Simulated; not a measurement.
BaSi₂:
```cif
data_BaSi2
_chemical_formula_sum 'Ba1 Si2'
_space_group_name_H-M_alt 'P-3m1'
_space_group_IT_number 164
_space_group_name_Hall '-P 3 2"'
_cell_length_a 4.03488
_cell_length_b 4.03488
_cell_length_c 5.20310
_cell_angle_alpha 90.000
_cell_angle_beta 90.000
_cell_angle_gamma 120.000
loop_
_atom_site_label
_atom_site_type_symbol
_atom_site_symmetry_multiplicity
_atom_site_Wyckoff_symbol
_atom_site_fract_x
_atom_site_fract_y
_atom_site_fract_z
_atom_site_occupancy
Ba1 Ba 1 a 0.00000 0.00000 0.00000 1
Si1 Si 2 d 0.33333 0.66667 0.44023 1
```

Relaxed at zero pressure with DFT-PBEsol with PAW potentials.

Problem. The volume is raised by 9 % and shape and atoms relax at that volume. What pressure results, and how do the axes share the change?

Solution. -4.0 GPa; a 2.2 %, b 2.2 %, c 4.3 %; the energy rises by 30 meV/atom.

Problem. Give the new structure.

Solution. 
Space group P-3m1 (No. 164); a = 4.124 Å, b = 4.124 Å, c = 5.428 Å, α = 90.00°, β = 90.00°, γ = 120.00°

| atom | site | symmetry | x | y | z |
|---|---|---|---|---|---|
| Ba | 1a | -3m. | 0.0000 | 0.0000 | 0.0000 |
| Si | 2d | 3m. | 0.3333 | 0.6667 | 0.4349 |

The phase is kept; no other phase was compared at this pressure.

The first step of the workflow began from a Materials Project structure, measured or hypothetical; the Crystallography Open Database copy checked does not list it. COD files the formula under space group No. 62, 191, so this cell is another polymorph or a model. Its standing as an ambient phase is unchecked. The PBEsol relaxation kept the symmetry of its start; of distortions, only those at the zone centre were tested. Spin–orbit coupling is left out wherever it is not named.

Potentials: the later of the program's two PAW sets.
